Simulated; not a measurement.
Question: Bulk modulus by a P(V) fit from PBE minus that from PBEsol (% of the latter), each on its own relaxed cell (plane waves, PAW; no spin–orbit coupling, no Hubbard U), over 23 phases of the class «carbides, borides and silicides»: what sign and size do you expect?

Answer: Mean -7 %, median -7 %, mean absolute 7 %; eight in ten lie between -11 and -4 %, and 0 % are above zero.

Some cases that may be named, with their rank among the 23 from the lowest: NbC2, MoSi2 or CaC2 type -11 % (rank 2); Si3Ge, P-4m2 (Si on 2g, Si on 1a, Ge on 1c) -7 % (rank 11); YC, rock salt -7 % (rank 12); BC5, P3m1 (Pearson symbol hP6) -4 % (rank 22); LaB6, Pm-3m (La on 1a, B on 6f) -4 % (rank 23).

The phases are those computed here (of each formula those with measured values and the lowest at some level), not a balanced benchmark, and neither functional is the truth. Pairs that end in unlike spin orders or unlike minima (c/a over 6 % apart, 30 % for weakly bound crystals), magnets with 4f shells, solids of gases and phases set aside for tests are left out.

Built on a structure type that need not be the filed one of that space group: YC, rock salt; BC5, P3m1 (Pearson symbol hP6). Typed or built starts, not in the databases checked: NbC2, MoSi2 or CaC2 type; Si3Ge, P-4m2 (Si on 2g, Si on 1a, Ge on 1c). Standing as an ambient phase not checked: YC, rock salt; BC5, P3m1 (Pearson symbol hP6). All cells were relaxed under the symmetry of their starts (and spin orders); stability against distortions was not tested throughout. Named crystals with no word on spin ran without spin polarisation. Spin–orbit coupling is left out wherever it is not named.

Potentials: the earlier of the program's two PAW sets. The files were generated under PBE; for other functionals the program regenerates the frozen cores, and for LDA and PBEsol the local potential too.

The program is a plane-wave DFT code.
